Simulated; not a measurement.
Each is relaxed and computed with an electronic-structure code at the r²SCAN level (PAW). Which is the only metal?
(A) SiSnGeC, Pmm2 (C on 1a, Si on 1c, Ge on 1d, Sn on 1b)
(B) SiGe, wurtzite
(C) Si3Ge, P-4m2 (Si on 2g, Si on 1a, Ge on 1c)
(D) SiGeC2, P-4m2 (Si on 1a, C on 2g, Ge on 1c)

A, SiSnGeC, Pmm2 (C on 1a, Si on 1c, Ge on 1d, Sn on 1b). SiSnGeC: metal; SiGeC2: gap 1.80 eV (indirect); Si3Ge: gap 0.56 eV (indirect); SiGe: gap 0.66 eV (indirect). Typed or built starts, not in the databases checked: SiSnGeC, Pmm2 (C on 1a, Si on 1c, Ge on 1d, Sn on 1b); SiGeC2, P-4m2 (Si on 1a, C on 2g, Ge on 1c); Si3Ge, P-4m2 (Si on 2g, Si on 1a, Ge on 1c). Standing as an ambient phase not checked: SiGe, wurtzite. All cells were relaxed under the symmetry of their starts (and spin orders); stability against distortions was not tested throughout. Scalar-relativistic: spin–orbit coupling is off unless named, which matters more the heavier the elements.

Potentials: the earlier of the program's two PAW sets. The files were generated under PBE; for other functionals the program regenerates the frozen cores, and for LDA and PBEsol the local potential too.
